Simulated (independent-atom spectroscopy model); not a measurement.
Simulated ion backscattering from a thin film (Rutherford cross sections with L'Ecuyer screening, mean atomic weights, no energy loss or resonances); ideal resolution, and atoms about as light as the ion give no peak. Conditions: 1.5 MeV ⁴He ions, scattering angle 170°.

Q: Which composition gives this spectrum?

```tsv
energy (keV)	relative intensity
1145	8.4
1340	100.0
```

In this model the signal per atom, relative to the largest, is 0.210 for the peak at 1145, 1.00 for the peak at 1340.

A. PrCo₅
B. Pr₅Co₂
C. Pr₂Co₇
D. PrCo₃

A: B. Assignments: 1145 Co, 1340 Pr. Intensity over signal per atom gives Co 8.4/0.210 ≈ 40, Pr 100.0/1.00 ≈ 100, in the ratio 2 : 5.
